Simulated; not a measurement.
RbTmS2:
```xyz
4
Lattice="2.0203 1.1664 7.5801 -2.0203 1.1664 7.5801 0.0000 -2.3329 7.5801" Properties=species:S:1:pos:R:3 pbc="T T T"
Tm     0.0000     0.0000    11.3702
S      0.0000     0.0000     5.2196
S      0.0000     0.0000    17.5208
Rb     0.0000     0.0000     0.0000
```
Starting moments (μB, in the order of the atoms Tm S S Rb): 1.8 0.1 0.1 0.0.

Relaxed with r²SCAN. Special points in fractions of this cell's reciprocal vectors: Γ (0.000, 0.000, 0.000); T (0.500, 0.500, 0.500); H2 (0.818, 0.182, 0.500); H0 (0.500, -0.182, 0.182); L (0.500, 0.000, 0.000); S0 (0.341, -0.341, 0.000); S2 (0.659, 0.000, 0.341); F (0.500, 0.000, 0.500).

List the band energies nearest the valence-band maximum at these points for DFT-r²SCAN with PAW potentials.

In eV from the valence-band maximum; about four levels below and three above (degenerate sets whole), none deeper than 8.9 eV; points with the same levels are listed once.

```csv
k,below,above
Γ ↑,-2.01 -2.01 -0.53 -0.23 -0.23,3.53 3.98 3.98
T ↑,-1.97 -1.97 -1.28 -0.32 -0.32,4.06 4.06 4.06
H2 ↑,-2.41 -1.52 -1.51 -1.47,3.89 4.84 5.14
L ↑,-1.69 -1.57 -1.39 -1.14,3.04 4.48 5.43
S0 ↑,-2.42 -1.53 -1.53 -1.44,3.92 4.97 5.02
F ↑,-1.85 -1.78 -1.04 -0.99,2.50 5.05 5.80
Γ ↓,-1.60 -1.60 -0.93 0.00 0.00,0.29 0.65 3.57
T ↓,-1.61 -1.61 -1.52 -0.08 -0.08,0.22 0.52 4.18 4.18
H2 ↓,-1.46 -1.41 -1.29 -1.27,0.13 0.41 4.11
L ↓,-1.53 -1.48 -1.14 -0.91,0.14 0.41 3.20
S0 ↓,-1.46 -1.41 -1.29 -1.27,0.13 0.41 4.14
F ↓,-1.51 -1.43 -0.91 -0.83,0.17 0.43 2.62
```

Space group R-3m. The workflow started from an entry of the Crystallography Open Database (COD, 293 K). Its standing as an ambient phase is unchecked. The r²SCAN relaxation kept the symmetry of its start; its stability against distortions is not shown here. Magnetic state: ferromagnetic, the only order run, not a proven ground state. The cell computed holds one magnetic atom, so no antiferromagnetic order was within reach. Caveat: open 4f shells can settle in a state that is not the lowest. Other orbital occupations within this spin state were not tried. No Hubbard U is applied. Scalar-relativistic: spin–orbit coupling is off unless named, which matters more the heavier the elements.

Potentials: the later of the program's two PAW sets.
